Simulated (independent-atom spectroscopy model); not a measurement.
Simulated: angle-resolved photoelectron peak ratio of a uniform film on a substrate, with effective attenuation lengths from TPP-2M inelastic mean free paths (nominal band gaps) corrected for elastic scattering by the single-scattering albedo, Dirac-Hartree-Slater cross sections, magic-angle geometry in the dipole approximation. Angles are from the surface normal. Film AlAs (3.69 g/cm³) on Si (2.33 g/cm³), photon energy 1486.7 eV, peaks As 3p3/2 (film) and Si 2s (substrate).

Attenuation lengths: 2.58 nm for the film peak in the film, 2.56 nm for the substrate peak in the film and 2.75 nm in the substrate.

Q: The model is R = R∞·[1 − exp(−d/(L_f cos θ))]/exp(−d/(L_s cos θ)), with L_f and L_s the lengths of the film and substrate peaks in the film, and R∞ = 1.148 the ratio of the two bulk signals. How thick is the film?

| emission angle (°) | film/substrate ratio |
| --- | --- |
| 0 | 22.0 |
| 10 | 23.1 |
| 20 | 26.9 |
| 30 | 35.7 |
| 40 | 56.8 |
| 45 | 79.3 |
| 50 | 122 |
| 55 | 215 |

A: d = 7.7 nm. At normal emission 1 − exp(−d/L_f) = 0.950 and exp(−d/L_s) = 0.0495, which gives R ≈ 22.0.
